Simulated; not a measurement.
NbAs (NbAs type, space group I4_1md)

```
CELL_PARAMETERS angstrom
     -1.72903     1.72903     5.88217
      1.72903    -1.72903     5.88217
      1.72903     1.72903    -5.88217
ATOMIC_POSITIONS crystal
  Nb 0.99911 0.99911 0.00000
  Nb 0.74911 0.24911 0.50000
  As 0.41689 0.41689 0.00000
  As 0.16689 0.66689 0.50000
```

E(V) scan at fixed shape, V₀ the volume above. The atoms relax within the cell's symmetry.

Level of theory: r2SCAN (plane waves to 500 eV, PAW, scalar-relativistic). k mesh 19×19×19 (Γ-centred), Fermi-Dirac smearing 0.05 eV. E stands for the smeared free energy. Stress and pressure are positive under compression. With the shape held, the modulus is that of even scaling; a crystal free to change shape is softer. At this level the bands of NbAs touch or barely overlap. NbAs is run without spin polarisation. NbAs was relaxed with its symmetry unable to fall. Relaxed NbAs has the space group of a phase filed in the COD or a table of measured cells, and wasn't matched to it further. The zero of ΔE is the relaxed starting cell. The last digit holds for this mesh only.

```json
[
 {"V (Å³/atom)": "14.771", "ΔE (meV/atom)": "330.3"},
 {"V (Å³/atom)": "15.334", "ΔE (meV/atom)": "198.0"},
 {"V (Å³/atom)": "15.897", "ΔE (meV/atom)": "104.6"},
 {"V (Å³/atom)": "16.460", "ΔE (meV/atom)": "43.7"},
 {"V (Å³/atom)": "17.022", "ΔE (meV/atom)": "10.3"},
 {"V (Å³/atom)": "17.585", "ΔE (meV/atom)": "0.0"},
 {"V (Å³/atom)": "18.148", "ΔE (meV/atom)": "9.2"},
 {"V (Å³/atom)": "18.711", "ΔE (meV/atom)": "withheld"},
 {"V (Å³/atom)": "19.273", "ΔE (meV/atom)": "74.1"},
 {"V (Å³/atom)": "19.836", "ΔE (meV/atom)": "125.0"},
 {"V (Å³/atom)": "20.399", "ΔE (meV/atom)": "185.6"}
]
```

Task: Fit a third-order Birch-Murnaghan form (E₀, V₀, B₀, B₀′ free) to the given rows and predict ΔE at V = 18.711.

Result: Least squares on the 10 given rows: ΔE = E₀ + (9V₀B₀/16)·y²·[2 + (B₀′ − 4)y], y = (V₀/V)^(2/3) − 1, with V₀ = 17.586 Å³/atom, B₀ = 172.2 GPa (160.2 GPa = 1 eV/Å³; the term in eV is multiplied by 1000), B₀′ = 4.34, E₀ = 0.09 meV/atom; root-mean-square residual 0.11 meV/atom. At 18.711 the fit gives 34.7 meV/atom; the calculation gives 34.7 meV/atom, the same to the digits shown. For the pressure the fit gives -9.3 GPa against the computed -9.4 GPa.

(A scan under strain: stresses follow from slopes of the energy per volume, elastic moduli from its curvatures.)
